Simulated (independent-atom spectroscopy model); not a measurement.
**RbEu₃F₁₀: X-ray fluorescence**

Material: RbEu₃F₁₀, density 5.592 g/cm³ (from a DFT-relaxed cell). Calculated with the Sherman equation for a thick sample under monochromatic light: primary fluorescence only, ideal detector. Only a fixed set of main lines is modelled (Kα, Kβ; from Sc Lℓ, Lη, Lα, Lβ1-4,6,15, Lγ1-3; from Gd Mα and Mβ, which are rough), and Siegbahn partners within 80 eV are merged at their weighted mean. Lines under 1 keV or 0.3 % are left out.

Conditions: 17.479 keV photons, incidence 90°, take-off 30° from the surface.

```
energy (keV)  assignment  relative intensity  depth (μm)
       5.177       Eu Lℓ                0.61         3.2
       5.817       Eu Lη                0.32         4.2
       5.843    Eu Lα1,2                19.6         4.2
       6.438      Eu Lβ4                 2.6         5.2
       6.457      Eu Lβ1                15.0         5.3
       6.571      Eu Lβ3                 4.0         5.5
       6.844   Eu Lβ2,15                 4.7         6.0
       7.484      Eu Lγ1                 1.7         3.4
       7.784    Eu Lγ2,3                0.86         2.9
      13.375    Rb Kα1,2               100.0         8.6
      14.958    Rb Kβ1,3                19.3          11
      15.185      Rb Kβ2                 2.3          11
```

The depth is the 1/e sampling depth of each line in this geometry.

No peak is listed for F: its lines are not excited, lie outside the range or fall under the cut.
